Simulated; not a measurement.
## Fitting the r2SCAN energy curve of TbBi

```cif
data_structure
_symmetry_space_group_name_H-M 'P 1'
_symmetry_Int_Tables_number 1
_cell_length_a 4.4406
_cell_length_b 4.4406
_cell_length_c 4.4406
_cell_angle_alpha 60.000
_cell_angle_beta 60.000
_cell_angle_gamma 60.000
_cell_volume 61.92
loop_
_atom_site_label
_atom_site_type_symbol
_atom_site_fract_x
_atom_site_fract_y
_atom_site_fract_z
_atom_site_occupancy
Bi1 Bi 0.50000 0.50000 0.50000 1
Tb1 Tb 0.00000 0.00000 0.00000 1
```

The cell was scaled at fixed shape and fractions and run with an electronic-structure code, built-in PAW, cutoff 500 eV; r2SCAN, k mesh 7 × 7 × 7 on the cell of 2 atoms, fermi-dirac occupations of 0.05 eV, collinear spin, ferromagnetic start, no spin-orbit coupling. The potentials were made for PBE. Energies are those that the program minimises, any entropy of the smearing included. For a metal such a mesh isn't converged to the digits shown. The magnetic state is the one that the start led to, which needn't be the lowest. Plain semilocal runs treat an open f shell poorly.

```tsv
V (Å³/atom)	energy over the lowest row (meV/atom)
29.1016	57.88
29.7208	35.37
30.3400	18.88
30.9591	?
31.5783	1.67
32.1975	0.00
32.8167	2.33
```

**Question.** Fit the third-order Birch-Murnaghan form, give V0, B0 and B′, and predict the energy left open.

**Answer.** With y = (V0/V)^(2/3), E = E0 + (9 V0 B0/16) [(y - 1)³ B′ + (y - 1)² (6 - 4y)]. Least squares through the rows shown give V0 = 32.1373 Å³/atom, E0 = -0.03 meV, B0 = 54.62 GPa (1 eV/Å³ = 160.218 GPa) and B′ = 4.14, with a largest miss of 0.01 meV. At V = 30.9591 the form with these constants gives 7.82 meV; the run gave 7.81 meV an atom. Other set-ups at this level, from all their volumes (Å³/atom, GPa): unnamed code, all-electron LAPW, scalar-relativistic: V0 32.153, B0 54.61.

Timing: of two timed runs behind this (r2SCAN equation of state; inputs of 2 atoms), the shorter took 2.4 min of wall time and the longer 8.3 min, on 2 threads of AMD EPYC 7R43 (Zen 3) or AMD EPYC 9R45 (Zen 5). The hosts were shared with other jobs. The program was a development build.
